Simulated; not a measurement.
CsCaH3 (cubic perovskite, space group No. 221) is relaxed with plane-wave PAW LDA. What lattice parameters of the conventional cell result?

a = 4.468 Å.

Is it a metal or does it have a gap at this level?

A gap of 2.67 eV, direct.

Space group Pm-3m (cubic perovskite). The workflow started from a Materials Project entry (that database holds measured and hypothetical structures alike); the Crystallography Open Database copy checked does not list it. Whether it is the stable phase at ambient conditions was not checked. The LDA relaxation kept the symmetry of its start; phonons on a q-mesh show no instability. Scalar-relativistic: spin–orbit coupling is off unless named, which matters more the heavier the elements.

Potentials: the later of the program's two PAW sets.
